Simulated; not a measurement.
Settings compared: KP3Br4

Launch command:

```bash
dft run input.yaml --threads 1 --pin off --max-ram 2560MiB --backend cpu --events-out ev --progress --plain --runs-dir out
```

The input file (plane waves):

```yaml
crystal:
  lattice:
    - [4.563987, 0.0, 0.0]
    - [0.0, 4.563987, 0.0]
    - [0.0, 0.0, 11.320865]
  atoms:
    - { symbol: K, position: [0.0, 0.0, 0.5] }
    - { symbol: Br, position: [0.0, 0.5, 0.15773] }
    - { symbol: Br, position: [0.5, 0.0, 0.15773] }
    - { symbol: Br, position: [0.0, 0.5, 0.84227] }
    - { symbol: Br, position: [0.5, 0.0, 0.84227] }
    - { symbol: P, position: [0.5, 0.5, 0.28642] }
    - { symbol: P, position: [0.5, 0.5, 0.71358] }
    - { symbol: P, position: [0.0, 0.0, 0.0] }
  symmetry: { tolerance: 0.0003 }
kpoints:
  mp_grid: { grid: [4, 4, 2], shift: [0, 0, 0] }
magnetization:
  spin_polarized: false
scf:
  occupations: { method: fermi_dirac }
hamiltonian:
  pseudopotentials: { kind: paw }
  xc: r2scan
basis:
  ecutwfc: 500
output:
  forces: true
  stress: true
  eigenvalues: true
  write_density: true
  write_potential: true
  elf: true
  volumetric_format: npy
```

Origin of the cell: a known structure type with other elements, at an estimated volume, so it need not be a known compound.

The smearing width isn't typed, so it takes its default of 0.1 eV.

Output of this run (shortened):

```
Pseudopotentials: kind: paw
Pseudopotential: K, paw, valence charge 9, recommended cutoff 500 eV (meta_gga), K.paw
Pseudopotential: Br, paw, valence charge 7, recommended cutoff 500 eV (meta_gga), Br.paw
Pseudopotential: P, paw, valence charge 5, recommended cutoff 500 eV (meta_gga), P.paw
Functional definition: r2SCAN
  exchange = r2scan_x(k0 = k0, k1 = k1, a1 = a1)
  correlation = r2scan_c
Crystal: 8 atoms, lattice volume = 235.813 Å³
Basis set: ecut = 500 eV, 6037 PW (Γ), exchange–correlation on 144×144×360 points (64 copies of the dense FFT grid, shifted against one another)
Bands: 34, of which v1, the nominal top of the filled ones, is band 26 counted from 1 (25 counted from 0)
Symmetry: 16 space group operations
[… 11 lines left out …]
Initial density: superposition of atomic densities (neutral atoms: chi_scale 0, normalization atom), corrected by the library's trained network
Functional: x = r2scan, c = r2scan; τ floored in thin density (d = 2e-4 eV/Å³)
SCF iter   1: F=—  HF=-14985.308234 eV  Δρ=6.63e-3  dr2=3.08e-1  dr2_τ=1.25e-2
SCF iter   2: F=—  HF=-14985.294676 eV  Δρ=2.93e-3  dr2=2.70e-2  dr2_τ=1.14e-3
SCF iter   3: F=—  HF=-14985.292349 eV  Δρ=1.27e-3  dr2=2.18e-2  dr2_τ=1.13e-4
SCF iter   4: F=—  HF=-14985.289879 eV  Δρ=1.83e-4  dr2=2.69e-4  dr2_τ=8.58e-6
SCF iter   5: F=—  HF=-14985.289941 eV  Δρ=5.82e-5  dr2=1.68e-5  dr2_τ=6.67e-7
SCF iter   6: F=—  HF=-14985.289989 eV  Δρ=2.43e-5  dr2=4.59e-6  dr2_τ=5.05e-8
SCF iter   7: F=—  HF=-14985.289989 eV  Δρ=9.96e-6  dr2=4.24e-7  dr2_τ=2.14e-8
SCF iter   8: F=-14985.289989 eV  HF=-14985.289989 eV  Δρ=2.67e-6  dr2=2.93e-8  dr2_τ=1.69e-9
SCF 1 converged in 8 iterations: F = -14985.289989 eV  dr2 = 2.93e-8
SCF converged after 8 iterations
Free energy (F): -14985.289989 eV
Harris-Foulkes:  -14985.289989 eV  (|F-HF|=2.58e-9)
Internal energy: -14985.072849 eV  (E = F + TS)
E sigma→0 (E₀):  -14985.181419 eV
Entropy (-TS):   -0.217140 eV (-27.143 meV/atom)
Fermi energy:    4.820611 eV
--- Per-component energies (eV) ---
  E_band       = -221.794312
  E_kinetic    = 983.832300
  E_local      = -2067.465391  (includes V_loc(G=0)·N_el)
  E_nonlocal   = 394.210676
  E_hartree    = 669.992273
  E_xc         = -1298.048472
  E_vxc        = -822.512987  (∫ρ·V_xc dr)
  E_paw        = -11597.479472  (= ΣΔE_a)
  E_vpaw       = -93.208317  (= ΣTr[D̂ρ^β])
  E_aug_tail   = -0.000000  (compensation charges beyond the density's cutoff)
  E_vtau       = 43.369146  (kinetic-family band-sum trace: ∫τ·v_τ [+ j·A + Jᵃ·Aᵃ] dr)
  E_ewald      = -2069.013277
  E_core_change = -1.101486  (= ΣΔE_core)
  E_smearing   = -0.217140  (= −TS)
  Σ components = -14985.289989   (vs F -14985.289989, Δ=0.00e0)
--- Forces (eV/Å), atoms counted from 1 ---
  atom   1  K      0.000000     0.000000     0.000000
[… 2 lines left out …]
  atom   4  Br     0.000000     0.000000    -0.602991
  atom   5  Br     0.000000     0.000000    -0.602991
  atom   6  P      0.000000     0.000000    -1.056682
  atom   7  P      0.000000     0.000000     1.056682
  atom   8  P      0.000000     0.000000     0.000000
  max |Σ_I F_I| component: 2.22e-16 eV/Å
--- Stress (GPa, compression-positive) ---
        5.140310       0.000000       0.000000
        0.000000       5.140310       0.000000
        0.000000       0.000000      -4.680411
  P = ⅓ Tr σ = 1.8667 GPa (18.667 kbar)
```

The same input was run again with these changes:

1. `accuracy` default → low; `basis.ecutwfc` 500 → "36.7 Ry"; `hamiltonian.dispersion` default → d4
2. `scf.eigensolver.kind` default → davidson; `basis.precision` default → f64
3. `basis.ecutrho_ratio` default → 12; `crystal.symmetry` { tolerance: 0.0003 } → { detect: false }
4. `scf.mixing` default → { algorithm: broyden, beta: 1.0, ndim: 1, preconditioner: none }; `scf.max_iter` default → 50

| run | end | SCF iterations | P (GPa) | max force component (eV/Å) | gap on mesh (eV) | moment (μB) | ΔE(σ→0) (meV/atom) |
| --- | --- | --- | --- | --- | --- | --- | --- |
| base | converged | 8 | 1.87 | 1.057 | none | – | 0 |
| 1 | converged | 8 | 1.39 | 1.072 | none | – | – |
| 2 | converged | 9 | 1.87 | 1.057 | none | – | 0.00 |
| 3 | converged | 8 | 1.87 | 1.057 | none | – | 0.00 |
| 4 | cut by time | 44 | – | – | – | – | – |

Energies are compared only where functional, datasets, charge and starting cell are the same.


Caveats of the base run: the k mesh is coarse if the cell is a metal.

Run 1: the cutoff lies below the datasets' advice.

The base run ran for 12 s on 1 thread of Intel(R) Xeon(R) 6975P-C (Granite Rapids), with other jobs on the host, peak memory 1 GiB, from the program's own first density.
